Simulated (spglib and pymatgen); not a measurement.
Space group P3m1 (No. 156); a = b = 4.277 Å, c = 5.285 Å, α = β = 90.00°, γ = 120.00°

```
atom  site  symmetry       x       y       z
----  ----  --------  ------  ------  ------
Ba      1a       3m.  0.0000  0.0000  0.0009
Ga      1c       3m.  0.6667  0.3333  0.5427
Si      1b       3m.  0.3333  0.6667  0.4586
H       1c       3m.  0.6667  0.3333  0.8714
```

All H atoms are moved by 0.15 Å along [001], the rest is kept.

**Question.** Which space group has the crystal after this change?

**Answer.** Trigonal, point group 3m (order 6, from 6), Pearson symbol hP4. (No energy is implied.) Sites in one of the equivalent settings:

Space group P3m1 (No. 156); a = 4.277 Å, b = 4.277 Å, c = 5.285 Å, α = 90.00°, β = 90.00°, γ = 120.00°

```tsv
atom	site	symmetry	x	y	z
Ba	1a	3m.	0.0000	0.0000	0.0009
Ga	1c	3m.	0.6667	0.3333	0.5427
Si	1b	3m.	0.3333	0.6667	0.4586
H	1c	3m.	0.6667	0.3333	0.8998
```

Coordinates from mp-1008506 of the Materials Project (computed, not measured). By spglib and pymatgen, symprec 0.01 Å.
